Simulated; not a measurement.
Task: Monolayer HfW2C2O2 (ordered double-metal MXene-type, P-3m1 in the vacuum cell, 7 atoms; Hf in the middle, W outside it, each O in line with the nearest C along the normal) is relaxed with DFT-r²SCAN+D4 with PAW potentials. What in-plane lattice and thickness result?

Result: a = 2.993 Å; 7.75 Å between the outermost nuclei.

Electronic character: no gap, with almost no states at the Fermi level. Work function: 6.20 eV. Gap with spin–orbit coupling: about 0.29 eV on the mesh and path. Bader charges: O -1.09, W +1.89, C -1.80, Hf +2.00 e.

The layer was typed in or built on a layer type; whether it exists free-standing was not checked. Symmetry was held in the r²SCAN+D4 relaxation; its stability against distortions is not shown here. No spin polarisation was allowed. No Hubbard U is applied. The missing gap belongs to the run without spin–orbit coupling, which opens one here. Scalar-relativistic: spin–orbit coupling is off unless named, which matters more the heavier the elements.

Potentials: the later of the program's two PAW sets.
